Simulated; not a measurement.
AcS (NiAs-type structure)

The computed numbers are results of PBEsol, scalar-relativistic (no spin polarisation) in a plane-wave PAW code at 600 eV, 10×10×4 k-mesh, Gaussian smearing of 0.05 eV. The datasets are the program's generated set soft_2.

```
CELL_PARAMETERS angstrom
4.09573 0.00000 0.00000
-2.04786 3.54700 0.00000
0.00000 0.00000 7.67508
ATOMIC_POSITIONS crystal
Ac 0.00000 0.00000 0.00000
Ac 0.00000 0.00000 0.50000
S 0.33333 0.66667 0.25000
S 0.66667 0.33333 0.75000
```

This is a trial structure made by placing the elements on a prototype's sites, so it needn't be the stable form.

Q: Which orbitals carry the states at the Fermi level, and how many states are there?

A: Within 0.1 eV of it: Ac 6d 78 %, Ac 5f 10 % (shares among the projected shells). The Fermi level sits on a steep edge: the density of states is 1.9, 2.4 and 3.4 states/eV per cell at −0.1, 0 and +0.1 eV.

Density of states (tetrahedra, averaged over 0.4 eV; states/eV per cell of 4 atoms; energy in eV from the Fermi level):

| E (eV) | DOS |
| --- | --- |
| -6.05 | 0.02 |
| -5.65 | 1.11 |
| -5.25 | 4.04 |
| -4.85 | 4.64 |
| -4.45 | 5.05 |
| -4.05 | 5.67 |
| -3.65 | 6.92 |
| -3.25 | 2.54 |
| -2.85 | 0.01 |
| -2.45 | 0.00 |
| -2.05 | 0.00 |
| -1.65 | 0.03 |
| -1.25 | 0.62 |
| -0.85 | 1.51 |
| -0.45 | 1.63 |
| -0.05 | 2.37 |
| 0.35 | 3.18 |
| 0.75 | 2.99 |
| 1.15 | 2.72 |

A formal count (Ac³⁺, S²⁻) leaves 1 electron a formula unit beyond the anions' closed shells. It goes into the bands above the anion p states, which fits the metal found.

No spin–orbit coupling, a notable omission for heavy elements.

Run time: a run of the PBEsol single point behind this (4 atoms in its input) needed 45 s (wall time) on 4 threads of Arm Neoverse N1. Launch command: `dft run input.yaml --threads 4 --pin off --max-ram 4096MiB --backend cpu --events-out ev --progress --plain --runs-dir out`. The host was shared, and the program was a development build.
